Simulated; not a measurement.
## Screening candidate structures of RuCN₃

Method: DFT PBE, scalar-relativistic, plane waves, PAW. Each cell gets a short relaxation within its symmetry: 420 eV, a coarse mesh through Γ, smearing of 0.15 eV, at most 16 steps to 0.08 eV/Å and 0.8 GPa. Magnetic atoms start with parallel moments. Energies are free energies per atom, good to about 0.1 eV/atom between metallic cells, end volumes are rough, and groups of ends are read at 0.1 Å.

The candidates are structure types from databases with the species swapped and cells proposed by chemical analogy, with guessed sizes. Not shown: 6 further candidates, unfinished, in doubt or set aside.

| # | made from | sites | V start (Å³/atom) |
| --- | --- | --- | --- |
| 1 | TiPbO3 cell (P4mm) | Ru 1b; C 1a; N 2c, 1b | 10.2 |
| 2 | Ag3SI cell (R32) | Ru 3b; C 3a; N 9e | 10.9 |
| 3 | proposed by analogy (P4mm) | Ru 1a; C 1a; N 1b, 1b, 1a | 14.0 |
| 4 | RbTlCl3 cell (Fm-3m) | Ru 4b, 4a; C 8c; N 24e | 12.6 |
| 5 | SrCO3 cell (R32) | Ru 3a; C 3b; N 9d | 12.1 |
| 6 | proposed by analogy (P6_3/mmc) | Ru 2a; C 2c; N 6h | 10.9 |
| 7 | RbAgCl3 cell (Pm) | Ru 1b; C 1a; N 1a, 1b, 1b | 10.5 |
| 8 | TiPbO3 cell (Pmmm) | Ru 1a; C 1h; N 1g, 1f, 1d | 10.3 |
| 9 | Cr3GaN cell (Pm-3m) | Ru 1a; C 1b; N 3c | 10.0 |
| 10 | TbAl3Ag cell (I-4m2) | Ru 2d; C 2b; N 2c, 4e | 12.1 |
| 11 | Ag3SBr cell (Pm) | Ru 1a; C 1b; N 1a, 1b, 1b | 11.3 |
| 12 | Sr3BiP cell (Pm-3m) | Ru 1b; C 1a; N 3c | 15.2 |
| 13 | EuH3Pd cell (Pm-3m) | Ru 1b; C 1a; N 3d | 9.2 |
| 14 | proposed by analogy (Pmmm) | Ru 1a; C 1d; N 2s, 1e | 11.4 |
| 15 | RbNO3 cell (Pmmn) | Ru 2b; C 2a; N 4e, 2a | 10.7 |
| 16 | BaCO3 cell (R32) | Ru 3b; C 3a; N 9d | 13.2 |
| 17 | RbPbBr3 cell (Cm) | Ru 2a; C 2a; N 4b, 2a | 13.8 |
| 18 | proposed by analogy (R-3c) | Ru 6b; C 6a; N 18e | 10.9 |
| 19 | CsIO3 cell (Pm-3m) | Ru 1a; C 1b; N 3d | 9.3 |
| 20 | FeBiO3 cell (R-3m) | Ru 3b; C 3a; N 9e | 10.1 |
| 21 | LaFeGe3 cell (I4mm) | Ru 2a; C 2a; N 2a, 4b | 10.8 |

Problem. What does the screen give?

Solution. The lowest end has space group R-3c (No. 167) and 8.7 Å³/atom; only candidate 18 reaches it. The lowest start before relaxing, candidate 14, ends close behind.

| # | E start (eV/atom) | E end (eV/atom) | end group | V end (Å³/atom) | finished | same end as |
| --- | --- | --- | --- | --- | --- | --- |
| 18 | 0.29 | 0.00 | R-3c | 8.7 | yes | - |
| 14 | 0.21 | 0.12 | Pmmm | 12.4 | yes | - |
| 6 | 0.35 | 0.17 | P6_3/mmc | 11.3 | yes | - |
| 16 | 1.67 | 0.31 | R32 | 9.2 | yes | - |
| 11 | 2.42 | 0.40 | Pm | 9.3 | stopped early | - |
| 17 | 2.59 | 0.40 | R3m | 12.6 | stopped early | - |
| 3 | 0.54 | 0.49 | P4mm | 13.1 | yes | - |
| 15 | 2.50 | 0.77 | Pmmn | 8.5 | yes | - |
| 7 | 2.28 | 0.93 | Pm | 13.0 | stopped early | - |
| 21 | 2.30 | 0.94 | I4mm | 12.7 | stopped early | - |
| 1 | 2.14 | 1.31 | P4mm | 12.1 | stopped early | - |
| 5 | 11.16 | 1.82 | R32 | 7.6 | stopped early | - |
| 2 | 2.40 | 1.82 | R32 | 7.5 | yes | 5 |
| 9 | 2.31 | 1.85 | Pm-3m | 7.5 | yes | - |
| 13 | 2.11 | 1.85 | Pm-3m | 7.5 | yes | 9 |
| 8 | 2.38 | 1.85 | Pm-3m | 7.5 | yes | 9 |
| 10 | 2.89 | 1.99 | I-4m2 | 8.9 | yes | - |
| 4 | 2.40 | 2.18 | Pm-3m | 11.4 | yes | - |
| 19 | 2.56 | 2.24 | Pm-3m | 11.3 | yes | 4 |
| 12 | 2.66 | 2.24 | Pm-3m | 11.3 | yes | 4 |
| 20 | 2.33 | 2.24 | Pm-3m | 11.3 | yes | 4 |

Energies count from the lowest end; groups are read at 0.1 Å. Cells stopped early, at the step cap or the time limit, are upper bounds. Ends are matched loosely, so a merged end can be a slightly distorted copy, and ends listed apart can be strained forms of one structure.

The starting moments died out in most of the four lowest ends; another start or a finer mesh might hold them. The runs shown took about 19 CPU minutes on AMD EPYC 7R43 64-Core Processor (Zen 3), a shared host. Some candidate types were left out of the draw beforehand, so a known form may be missing.
